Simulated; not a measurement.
Input:

Input:
```yaml
crystal:
  lattice:
    - [1.5851512489, 0.9151875003, 5.4639395192]
    - [-1.5851512489, 0.9151875003, 5.4639395192]
    - [0.0, -1.8303750005, 5.4639395192]
  atoms:
    - { symbol: Zr, position: [0.7547445663, 0.7547445663, 0.7547445663] }
    - { symbol: Zr, position: [0.2452554337, 0.2452554337, 0.2452554337] }
    - { symbol: O, position: [0.0, 0.0, 0.0] }
kpoints:
  mp_grid: { grid: [15, 15, 15] }
hamiltonian:
  xc: r2scan
  pseudopotentials: { paw: { folder: ./paw }, kind: paw }
scf:
  occupations: { method: gaussian, width: 0.05 }
checkpoint: { read: metal.run }
output: { write_density: true, elf: true, volumetric_format: npy }
basis: { fft_grid_basis: typed }
```

Output (shortened):

```
Pseudopotential: Zr, paw, valence charge 12
Pseudopotential: O, paw, valence charge 6
Functional definition: r2SCAN
Crystal: 3 atoms, lattice volume = 47.560 Å³
Basis set: ecut = 500 eV, 1219 PW (Γ), exchange–correlation on 180×180×180 points (64 copies of the dense FFT grid, shifted against one another)
Bands: 23, of which v1, the nominal top of the filled ones, is band 15 counted from 1 (14 counted from 0)
Symmetry: 12 space group operations
Space group: R-3m (ITA 166), of the structure as read, at distance tolerance 3.6e-5 Å
k-points: 344 of 3375
Stability of the state it starts from, as read at its close in the unpolarized treatment …
iter 1 solved again at ethr=6.72e-8 eV; its pass at ethr=3.10e-3 eV (dr2=2.02e-5 eV) is discarded
SCF iter   1: F=—  HF=-8961.536026 eV  |F-HF|=—  |Δ(HF+E_count)|=         —  Δρ=7.74e-7  dr2=1.90e-10  dr2_τ=2.34e-11  ethr=6.72e-8  ⟨swp⟩=3.0  Hψ=55049  notcnv=0
preconditioner: auto → Kerker (q_TF=auto, 2.527 Å⁻¹)
SCF iter   2: F=-8961.536026 eV  HF=-8961.536026 eV  |F-HF|=6.55e-11  |Δ(HF+E_count)|=   1.45e-8  Δρ=5.20e-7  dr2=1.09e-10  dr2_τ=3.35e-11  ethr=1.00e-12  ⟨swp⟩=5.8  Hψ=27970  notcnv=0
SCF 1 converged in 2 iterations: F = -8961.536026 eV  dr2 = 1.09e-10
SCF converged after 2 iterations
Free energy (F): -8961.536026 eV
Harris-Foulkes:  -8961.536026 eV  (|F-HF|=6.55e-11)
Internal energy: -8961.534983 eV  (E = F + TS)
E sigma→0 (E₀):  -8961.535505 eV
Entropy (-TS):   -0.001043 eV (-0.348 meV/atom)
Fermi energy:    15.611373 eV
--- Per-component energies (eV) ---
  E_band       = -161.586773
  E_kinetic    = 804.403828
  E_local      = -1401.371229  (includes V_loc(G=0)·N_el)
  E_nonlocal   = 201.122165
  E_hartree    = 474.244423
  E_xc         = -369.871522
  E_vxc        = -507.767100  (∫ρ·V_xc dr)
  E_paw        = -6127.304977  (= ΣΔE_a)
  E_vpaw       = -236.709858  (= ΣTr[D̂ρ^β])
  E_aug_tail   = 0.000247  (compensation charges beyond the density's cutoff)
  E_vtau       = 30.246436  (kinetic-family band-sum trace: ∫τ·v_τ [+ j·A + Jᵃ·Aᵃ] dr)
  E_ewald      = -2542.396494
  E_core_change = -0.361425  (= ΣΔE_core)
  E_smearing   = -0.001043  (= −TS)
  E_closure    = 0.000000  (closes the sum)
  Σ components = -8961.536026   (vs F -8961.536026, Δ=0.00e0)
  [band-id]    e_kinetic+e_local+e_nonlocal+2·e_hartree+e_vxc+e_vpaw+e_augmentation_tail+e_vtau = -161.586665   (vs E_band -161.586773, Δ=1.08e-4)
--- Band table (eV; the first three rows and the last of 344) ---
  k-point 0: bands = ["-35.1465", "-35.0187", "-13.1531", "-12.0295", "-12.0295", "-12.0271", "-11.9405", "-11.9405", "-5.7037", "8.2438", "9.5756", "9.5756", "11.7638", "15.0388", "15.8287", "16.4111", "16.4111", "17.7723", "17.7723", "18.6439", "18.6439", "19.9736", "20.9668"]
  k-point 1: bands = ["-35.1400", "-35.0150", "-13.1310", "-12.0796", "-12.0378", "-12.0202", "-11.9910", "-11.9500", "-5.6895", "8.2983", "9.4324", "9.5713", "11.9639", "14.9937", "15.9010", "16.2900", "16.5004", "17.5283", "17.8392", "18.7081", "18.7731", "19.5494", "20.9401"]
  k-point 2: bands = ["-35.1217", "-35.0048", "-13.0672", "-12.1929", "-12.1306", "-12.0611", "-12.0293", "-11.9772", "-5.6540", "8.4397", "9.1280", "9.5568", "12.4017", "14.9192", "15.7967", "16.1913", "16.7511", "17.1753", "18.0604", "18.7021", "18.8650", "19.4223", "20.8960"]
  k-point 343: bands = ["-35.0993", "-35.0565", "-12.6687", "-12.5791", "-12.0474", "-12.0246", "-11.9905", "-11.9636", "-5.5997", "8.0729", "9.5219", "9.6027", "13.3970", "13.5227", "15.9376", "16.6454", "16.9178", "17.1123", "17.4098", "18.1170", "19.0840", …
```

Cost: about 50 core-seconds (a rough figure) on shared cores.

The start of the workflow was typed in or built on a structure type; neither database checked (COD, Materials Project) lists it. Whether it is the stable phase at ambient conditions was not checked. The r²SCAN relaxation kept the symmetry of its start; whether a distortion lowers the energy is not shown. The run is not spin-polarised. The volume moved by -19 % from the start of the relaxation. Scalar-relativistic: spin–orbit coupling is off unless named, which matters more the heavier the elements.

Potentials: the earlier of the program's two PAW sets. The files were generated under PBE; for other functionals the program regenerates the frozen cores, and for LDA and PBEsol the local potential too.

The program is a plane-wave DFT code.
